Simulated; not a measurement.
Sc3SiF: balancing the decomposition

Theory: DFT PBE, scalar-relativistic, plane waves, PAW. All cells share a 420 eV cutoff and Γ-centred k meshes spaced at most about 0.3 Å⁻¹ (about 0.25 or finer for metals, 2π included). No spin polarisation.

Energies over the elements count from the elements' standard structures at the same level (F₂ as a molecule), with no fitted energy shifts.

All energies are static (0 K, no zero-point motion).

A trial structure of Sc3SiF (reached from: Ho3AlN type (Pm-3m); relaxed: space group Pm-3m (No. 221), a = 4.388 Å) has a formation energy of -0.997 eV/atom. At its composition the lowest mixture among the elements and 5 reference phases computed alike (others may be missing) consists of these:

```tsv
phase	source	ΔE_f (eV/atom)
Sc (solid)	element	0.000
ScF3 (Pm-3m)	Materials Project	-3.968
Sc5Si3 (P6_3/mcm)	Materials Project	-0.771
```

Problem. Write the balanced decomposition and find its energy per atom, per formula unit and per mole of formula units.

Solution. Balancing Sc, Si and F gives 3 Sc3SiF → 3 Sc + ScF3 + Sc5Si3. The left side holds 15 atoms, and the products take 3/15 (Sc), 4/15 (ScF3) and 8/15 (Sc5Si3) of them. The mixture therefore lies at 3/15 × (0.000) + 4/15 × (-3.968) + 8/15 × (-0.771) = -1.469 eV/atom. The reaction energy is -1.469 − (-0.997) = -0.472 eV/atom. Times 5 atoms that is -2.360 eV per Sc3SiF, and times 96.485 it is -228 kJ per mole of Sc3SiF. Decomposition is downhill, so the trial structure is unstable against this mixture.
